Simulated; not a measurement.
Input:

TiB₂:
```cif
data_B4Ti2
_chemical_formula_sum 'Ti2 B4'
_space_group_name_H-M_alt 'I4/mmm'
_space_group_IT_number 139
_space_group_name_Hall '-I 4 2'
_cell_length_a 3.16412
_cell_length_b 3.16412
_cell_length_c 5.96227
_cell_angle_alpha 90.000
_cell_angle_beta 90.000
_cell_angle_gamma 90.000
loop_
_atom_site_label
_atom_site_type_symbol
_atom_site_symmetry_multiplicity
_atom_site_Wyckoff_symbol
_atom_site_fract_x
_atom_site_fract_y
_atom_site_fract_z
_atom_site_occupancy
Ti1 Ti 2 a 0.00000 0.00000 0.00000 1
B1 B 4 e 0.00000 0.00000 0.36794 1
```
(The calculation used a cell of 3 atoms; values per cell refer to that cell.)

This is the PBEsol-relaxed structure.

### Question
All from plane-wave PAW PBEsol, unless another level is named. Give the electronic character.

### Answer
metallic (no gap).

### Question
What about the density of states at the Fermi level?

### Answer
0.43 states/eV per atom (mean over ±0.08 eV).

### Question
Next, the formation energy from the elements (no fitted shifts)?

### Answer
124 meV/atom.

A made-up cell: these elements were put on the sites of a structure type; neither database checked (COD, Materials Project) lists it. It is not the phase usual at ambient conditions (space group No. 191). The PBEsol relaxation kept the symmetry of its start; of distortions, only those at the zone centre were tested. The run is not spin-polarised. The references are the lowest solids computed at this level, not always the standard phases.

Potentials: the earlier of the program's two PAW sets. The files were generated under PBE; for other functionals the program regenerates the frozen cores, and for LDA and PBEsol the local potential too.
